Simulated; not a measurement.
The cell below is in an arbitrary setting: basis, origin, orientation and order of atoms are not standard.

```cif
data_NW2
_chemical_formula_sum 'N1 W2'
_space_group_name_H-M_alt 'P 1'
_space_group_IT_number 1
_cell_length_a 2.98439
_cell_length_b 5.14184
_cell_length_c 4.18712
_cell_angle_alpha 144.520
_cell_angle_beta 90.000
_cell_angle_gamma 90.000
loop_
_space_group_symop_operation_xyz
  'x, y, z'
loop_
_atom_site_label
_atom_site_type_symbol
_atom_site_fract_x
_atom_site_fract_y
_atom_site_fract_z
_atom_site_occupancy
N1 N 0.90540 0.31313 0.08595 1
W1 W 0.90540 0.31313 0.58595 1
W2 W 0.40540 0.81313 0.58595 1
```

### Question
What is the symmetry of this crystal? Give space group, standard cell and sites.

### Answer
Tetragonal, point group 4/mmm, Pearson symbol tP3; the primitive cell holds 3 atoms. Sites, in one of the equivalent choices of origin:

Space group P4/mmm (No. 123); a = b = 2.9844 Å, c = 4.1871 Å, α = β = γ = 90.00°

```json
[
 {"atom": "W", "site": "1a", "symmetry": "4/mmm", "x": "0.0000", "y": "0.0000", "z": "0.0000"},
 {"atom": "W", "site": "1d", "symmetry": "4/mmm", "x": "0.5000", "y": "0.5000", "z": "0.5000"},
 {"atom": "N", "site": "1c", "symmetry": "4/mmm", "x": "0.5000", "y": "0.5000", "z": "0.0000"}
]
```

Cell and atoms are relaxed ones (PBE, not spin-polarised, no dispersion term). The cell is a decorated prototype, which may or may not be a known phase. Analysis: spglib and pymatgen, 0.01 Å.
